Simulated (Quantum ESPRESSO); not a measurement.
```
GaP
1.0
    3.83480     0.00000     0.00000
   -1.91740     3.32103     0.00000
    0.00000     0.00000     6.31684
P Ga
2 2
Cartesian
  1.91740   1.10701   5.52070
  0.00000   2.21402   2.36228
  1.91740   1.10701   3.15864
  0.00000   2.21402   0.00022
```

Cell and atoms were relaxed with PBEsol from Materials Project entry mp-8882, within its symmetry.

### Question
What does PBE (stringent potentials; Quantum ESPRESSO, PseudoDojo norm-conserving, 114 Ry, without SOC) give for the electronic structure near the Fermi level?

### Answer
The PBE gap is direct, 1.38 eV at Γ. Spin-orbit splittings are left out.

This is not the ordinary phase of the substance; no match was found in the copy of COD used, and its stability was not checked.
